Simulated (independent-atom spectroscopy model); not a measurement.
**X-ray reflectivity of MgO / Si**

Calculated: specular X-ray reflectivity by Parratt recursion with Névot-Croce roughness and Henke factors; no beam divergence or background; θ is the grazing angle of incidence, not 2θ. Photon energy 8047.8 eV; layers from the top.

```
layer  density (g/cm³)  thickness (nm)  roughness of its top (nm)
  MgO             3.43            27.4                       0.74
   Si             2.33       substrate                       0.49
```

```
θ (°)  log₁₀ R
 0.09     0.00
 0.13    -0.01
 0.17    -0.01
 0.21    -0.01
 0.25    -0.05
 0.29    -0.50
 0.33    -1.23
 0.37    -1.25
 0.41    -2.09
 0.45    -1.95
 0.49    -1.93
 0.53    -2.50
 0.57    -2.75
 0.61    -2.46
 0.65    -2.68
 0.69    -3.34
 0.73    -3.12
 0.77    -2.96
 0.81    -3.30
 0.85    -3.92
 0.89    -3.50
 0.93    -3.42
 0.97    -3.85
 1.01    -4.39
 1.05    -3.88
 1.09    -3.85
 1.13    -4.35
 1.17    -4.81
 1.21    -4.25
 1.25    -4.26
 1.29    -4.82
 1.33    -5.22
 1.37    -4.61
 1.41    -4.65
 1.45    -5.29
 1.49    -5.63
 1.53    -4.98
 1.57    -5.03
 1.61    -5.74
 1.65    -6.03
 1.69    -5.34
 1.73    -5.40
 1.77    -6.18
 1.81    -6.42
 1.85    -5.70
 1.89    -5.77
 1.93    -6.58
 1.97    -6.77
 2.01    -6.05
 2.05    -6.13
```

The reflectivity stays below one half from 0.29° on. Away from its ends the grid shows 11 minima deeper than 0.02 in log₁₀ R, and log₁₀ R is -6.1 at 2.05°.
